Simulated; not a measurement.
AgI:
```
CELL_PARAMETERS angstrom
      4.65065     0.00000     0.00000
     -2.32532     4.02758     0.00000
      0.00000     0.00000     7.59731
ATOMIC_POSITIONS crystal
  I  0.33333 0.66667 0.00255
  I  0.66667 0.33333 0.50255
  Ag 0.33333 0.66667 0.62745
  Ag 0.66667 0.33333 0.12745
```

Relaxed with r²SCAN. Special points in fractions of this cell's reciprocal vectors: Γ (0.000, 0.000, 0.000); M (0.500, 0.000, 0.000); K (0.333, 0.333, 0.000); A (0.000, 0.000, 0.500); L (0.500, 0.000, 0.500); H (0.333, 0.333, 0.500).

**Question.** List the band energies nearest the valence-band maximum at these points for the unnamed program at the r²SCAN level (PAW).

**Answer.** In eV from the valence-band maximum; about four levels below and three above (degenerate sets whole), none deeper than 8.9 eV; points with the same levels are listed once.

```
k                        below                above
-  ---------------------------  -------------------
Γ  -0.67 -0.67 -0.06 0.00 0.00  1.86 3.13 6.34 6.34
M      -2.09 -1.70 -0.97 -0.68       3.80 4.01 5.17
K      -2.44 -1.44 -1.44 -1.24       4.76 4.92 4.92
A      -0.34 -0.34 -0.34 -0.34  3.13 3.13 6.07 6.07
L      -1.18 -1.18 -1.17 -1.17  3.71 3.71 5.32 5.32
H      -1.83 -1.83 -1.07 -1.07  4.41 4.41 6.02 6.02
```

Space group P6_3mc (wurtzite). The cell was relaxed with r²SCAN under the symmetry of its start; of distortions, only those at the zone centre were tested. The run is not spin-polarised. Spin–orbit coupling is left out wherever it is not named.

Potentials: the later of the program's two PAW sets.
